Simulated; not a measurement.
SiSe2 (SiS2 type, space group Ibam)

```
SiSe2
1.0
   -3.15068     4.65079     2.92779
    3.15068    -4.65079     2.92779
    3.15068     4.65079    -2.92779
Se Si
4 2
Direct
  0.87171   0.79484   0.66655
  0.37171   0.70516   0.07686
  0.62829   0.29484   0.92314
  0.12829   0.20516   0.33345
  0.75000   0.75000   0.00000
  0.25000   0.25000   0.00000
```

Scan: atom 2 (Se, nearest neighbour Si at 2.289 Å; its periodic images, 5.86 Å or more away, move with it) is displaced along Cartesian [110], direction (0.707, 0.707, 0.000) in Cartesian axes, by s. The other atoms stay.

These are PBEsol (plane waves to 420 eV, PAW, scalar-relativistic) values and carry that method's errors. k mesh 6×6×6 (Γ-centred), Fermi-Dirac smearing 0.05 eV. E stands for the smeared free energy. SiSe2 was relaxed with its symmetry unable to fall. The zero of ΔE is the undisplaced structure.

```csv
s (Å),ΔE (meV/cell)
-0.230,39.0
-0.184,24.8
-0.138,13.9
-0.092,6.2
-0.046,1.6
0.000,0.0
0.046,1.5
0.092,6.3
0.138,14.4
0.184,26.1
0.230,41.7
```

What force constant k = d²E/ds² at s = 0 does the table give?

1.5 eV/Å². It is the second difference of the nearest points, corrected with the next pair.

With k = 1.46 eV/Å² from the forces, is the well harmonic out to s = 0.230 Å?

½ks² = 38.7 meV/cell against the computed 41.7 meV/cell, so the well is stiffer than harmonic there.

(A displaced cell: forces are minus the slopes of the energy, force constants its curvatures, and phonons follow from these.)
